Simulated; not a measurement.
**Is this MgCdS stable against decomposition?**

Theory: DFT PBE, scalar-relativistic, plane waves, PAW. Settings: cutoff 420 eV, Γ-centred meshes spaced at most about 0.3 Å⁻¹ (2π included), Gaussian smearing. No spin polarisation.

The zero of energy is the elements' standard structures at the same level; no fitted shifts are applied.

These are static total energies at zero pressure. No dispersion correction is applied, so the spacing and binding between layers, chains or molecules are poorly described (MgCdS P-6m2). The reference form of S is held partly by dispersion forces, which this level lacks.

The competitors are the elements and 16 reference phases of this chemical system (from databases or known types, among them Cd2S, CdS, CdS2, Mg15Cd, Mg2Cd, Mg3Cd, Mg5Cd, Mg7Cd), relaxed at the same level; other known phases may be missing.

The candidate was reached from: SrLiP type (P-6m2).

```
CELL_PARAMETERS angstrom
4.08963 0.00000 0.00000
-2.04482 3.54173 0.00000
0.00000 0.00000 6.54509
ATOMIC_POSITIONS crystal
Mg 0.00000 0.00000 0.50000
Cd 0.66667 0.33333 0.00000
S 0.33333 0.66667 0.50000
```

**Question.** Where does it stand against these competitors?

**Answer.** Not stable. Its formation energy is -0.567 eV/atom. The lowest competing mixture at this composition is this:

```csv
phase,space group,source,share of atoms,ΔE_f (eV/atom)
Cd,-,element,0.3333,-0.0060
MgS,Fm-3m (No. 225),textbook type,0.6667,-1.444
```

The lowest database cell of Cd (-0.0060) lies slightly below the reference, hence the non-zero entry.

The mixture lies at -0.965 eV/atom, and the candidate lies 0.40 eV/atom above it. The candidate matches no cell in the subsets of the Crystallography Open Database and the Materials Project at hand. The margin is far too high for a likely synthesis.
